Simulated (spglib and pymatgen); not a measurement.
InI structure problem

An unreduced description of a crystal follows.

```
CELL_PARAMETERS angstrom
     -6.80653     0.59296    -0.55278
      1.81896    -4.80537    -6.65192
      1.15461    -6.77765    -0.12086
ATOMIC_POSITIONS crystal
  I  0.23053 0.26724 0.00017
  I  0.83443 0.37114 0.31187
  I  0.73053 0.76724 0.50017
  I  0.33443 0.87114 0.81187
  In 0.70912 0.24582 0.93592
  In 0.35585 0.39255 0.37611
  In 0.20912 0.74582 0.43592
  In 0.85585 0.89255 0.87611
```

Task: What is the symmetry of this crystal? Give space group, standard cell and sites.

Result: Orthorhombic, point group mmm, Pearson symbol oS8; the primitive cell holds 4 atoms. Sites, in one of the equivalent choices of origin:

Space group Cmcm (No. 63); a = 4.860 Å, b = 12.865 Å, c = 4.834 Å, α = β = γ = 90.00°

```csv
atom,site,symmetry,x,y,z
In,4c,m2m,0.0000,0.6033,0.2500
I,4c,m2m,0.0000,0.1461,0.7500
```

The structure is the DFT-relaxed one (GGA, GGA+U or r2SCAN) of Materials Project entry mp-23202. By spglib and pymatgen, symprec 0.01 Å.
